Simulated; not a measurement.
## How far is this LaBe2 from the hull?

All numbers below come from an electronic-structure code, DFT PBE, scalar-relativistic, plane waves, PAW. All cells share a 420 eV cutoff and Γ-centred k meshes spaced about 0.3 Å⁻¹ or finer (0.25 for metals, 2π included). No spin polarisation.

The zero of energy is the elements' standard structures at the same level; no fitted shifts are applied.

Temperature and zero-point effects are left out.

The competitors are the elements and 1 reference phase of this chemical system (from databases or known types: LaBe13), relaxed at the same level; other known phases may be missing.

The candidate was reached from: random cell.

```xyz
6
Lattice="4.1320 0.0000 0.0000 -2.0660 3.5784 0.0000 0.0000 0.0000 8.2458" Properties=species:S:1:pos:R:3 pbc="T T T"
La    0.0000    0.0000    6.0015
La    0.0000    2.3856    1.0282
Be    1.0355    1.7878    3.7400
Be    2.0660    0.0029    3.7400
Be    3.0965    1.7878    3.7400
Be    0.0000    0.0000    3.0528
```

Problem. Into what would it decompose?

Solution. Its formation energy is 0.069 eV/atom. The lowest competing mixture at this composition is this:

```json
{"phase": "La", "space group": "-", "source": "element", "share of atoms": "0.2821", "ΔE_f (eV/atom)": "0.000"}
{"phase": "LaBe13", "space group": "Fm-3c (No. 226)", "source": "Materials Project", "share of atoms": "0.7179", "ΔE_f (eV/atom)": "-0.131"}
```

The mixture lies at -0.094 eV/atom, and the candidate lies 163 meV/atom above it. It is metastable at best. Phonons aren't part of this comparison.
